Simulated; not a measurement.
CeSb:
```xyz
2
Lattice="0.0000 3.2449 3.2449 3.2449 0.0000 3.2449 3.2449 3.2449 0.0000" Properties=species:S:1:pos:R:3 pbc="T T T"
Ce     0.0000     0.0000     0.0000
Sb     3.2449     3.2449     3.2449
```
The run started spin-polarised and ended ferromagnetic.

Relaxed with r²SCAN. Special points in fractions of this cell's reciprocal vectors: Γ (0.000, 0.000, 0.000); X (0.500, 0.000, 0.500); U (0.625, 0.250, 0.625); K (0.375, 0.375, 0.750); L (0.500, 0.500, 0.500); W (0.500, 0.250, 0.750).

Q: List the band energies nearest the Fermi level at these points for the unnamed program at the r²SCAN level (PAW).

A: In eV from the Fermi level; about four levels below and three above (degenerate sets whole), none deeper than 8.9 eV; points with the same levels are listed once.

| k | below | above |
|---|---|---|
| Γ ↑ | -0.34 -0.34 -0.34 -0.20 | 1.28 1.28 1.28 |
| X ↑ | -0.69 -0.69 -0.24 -0.06 | 0.91 1.14 1.14 |
| U ↑ | -2.15 -1.87 -1.31 -0.07 | 0.71 0.89 0.98 |
| L ↑ | -3.54 -1.89 -1.89 -0.11 | 0.89 0.94 0.94 |
| W ↑ | -2.04 -1.74 -1.74 -0.07 | 0.84 0.84 0.96 |
| Γ ↓ | -0.03 -0.03 -0.03 | 1.50 1.50 1.50 |
| X ↓ | -1.89 -0.58 -0.58 -0.06 | 1.79 1.81 1.85 1.85 |
| U ↓ | -8.62 -2.10 -1.82 -1.30 | 1.10 1.76 1.78 |
| L ↓ | -8.18 -3.50 -1.91 -1.91 | 1.65 1.73 1.73 |
| W ↓ | -8.60 -2.05 -1.67 -1.67 | 1.56 1.56 1.82 1.82 |

Space group Fm-3m (rock salt). The workflow started from a Materials Project entry (that database holds measured and hypothetical structures alike); the Crystallography Open Database files this formula in space group No. 225, but the cells were not matched. Whether it is the stable phase at ambient conditions was not checked. The r²SCAN relaxation kept the symmetry of its start; whether a distortion lowers the energy is not shown. Spin order of the final state: ferromagnetic, chosen from 3 collinear starts compared on coarse meshes (ties went to the first, and starts can fall back to one state), not a proven ground state. The 4f shell is in the valence, and the state reached may lie above the lowest one. Other orbital occupations within this spin state were not tried. No Hubbard U is applied. Spin–orbit coupling is left out wherever it is not named.

Potentials: the later of the program's two PAW sets.
